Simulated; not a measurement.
**AcP (rocksalt structure)**

Method: PBE with spin–orbit coupling; two-component spinors; PAW, 600 eV, Γ-centred 10×10×10 mesh, 0.05 eV Gaussian smearing. The datasets are the program's generated set soft_2.

```
CELL_PARAMETERS angstrom
0.00000 3.14330 3.14330
3.14330 0.00000 3.14330
3.14330 3.14330 0.00000
ATOMIC_POSITIONS crystal
Ac 0.50000 0.50000 0.50000
P 0.00000 0.00000 0.00000
```

The start was a prototype's sites filled with these elements, not a measured cell.

The run above is the reference. The same cell was run again with other input settings; several of them aren't fit for production, so the rows show the settings' effect and aren't properties of the material.

```tsv
keys changed	outcome	ΔE (meV/atom)	P (GPa)	gap on the mesh (eV)	cell moment (μB)	largest force component (eV/Å)	SCF iterations	rough core-seconds	new warnings
none (reference)	converged	0.0	0.0	0.03	0.00 (no moment typed)	0.000	–	–	–
basis.ecutrho_ratio: 5 → 4; hamiltonian.dispersion: "d4"	converged	–	-4.5	0.03	0.00 (no moment typed)	0.000	7	24	cutoff below recommended
hamiltonian.dispersion: "d3bj"; scf.mixing.preconditioner: "kerker"	converged	–	-4.5	0.03	0.00 (no moment typed)	0.000	8	40	–
scf.occupations.method: "gaussian" → "cold"; scf.occupations.width: 0.05 → 0.01; kpoints.mp_grid.grid: [10, 10, 10] → [7, 7, 7]	converged	2.4	0.1	0.05	0.00 (no moment typed)	0.000	9	14	–
scf.lower_state_search: "off"; scf.convergence.dr2_threshold: 0.0001; hamiltonian.hubbard: {"sites": [{"species": "Ac", "l": "f", "u_eff": 6.0}], "double_counting": "fll"}	converged	–	2.2	metal	0.00 (no moment typed)	0.000	5	40	filled band counts differ across k points; force scf threshold loose; stress scf threshold loose
scf.eigensolver.kind: "davidson"; basis.precision: "f64"; scf.lower_state_search: "standard"	converged	0.0	0.0	0.03	0.00 (no moment typed)	0.000	7	50	–
scf.mixing.algorithm: "msr1"; scf.mixing.beta: 0.5	converged	0.0	0.0	0.03	0.00 (no moment typed)	0.000	7	23	–
```

These changes also left energy (to 0.1 meV/atom), pressure, gap, moment and forces as in the reference: scf.mixing.algorithm: "msr1"; scf.mixing.beta: 0.2.

ΔE is the energy with the smearing extrapolated to zero. It is left out where the change alters the Hamiltonian or the spin treatment. The varied runs start from atomic densities (corrected by the program's trained start where that serves), with the default search for lower states unless a row changes it.

Question: What happens with these changes: basis.ecutwfc: 600 → "51.4 Ry"; kpoints.mp_grid.grid: [10, 10, 10] → [12, 12, 12]?

Answer: outcome converged, ΔE (meV/atom) -0.6, P (GPa) 0.0, gap on the mesh (eV) 0.03, cell moment (μB) 0.00 (no moment typed), largest force component (eV/Å) 0.000, SCF iterations 7, rough core-seconds 90.

The pair part of a dispersion correction pulls inward (a three-body part mostly pushes out), and in metals and ionic crystals with large ions it often overbinds.

1 further run (cut off, refused for memory, with changed atoms or starts, or in doubt) is left out.

Hardware used for the timed runs behind this: 4 threads of Arm Neoverse V2. The hosts were shared, and the program was a development build.
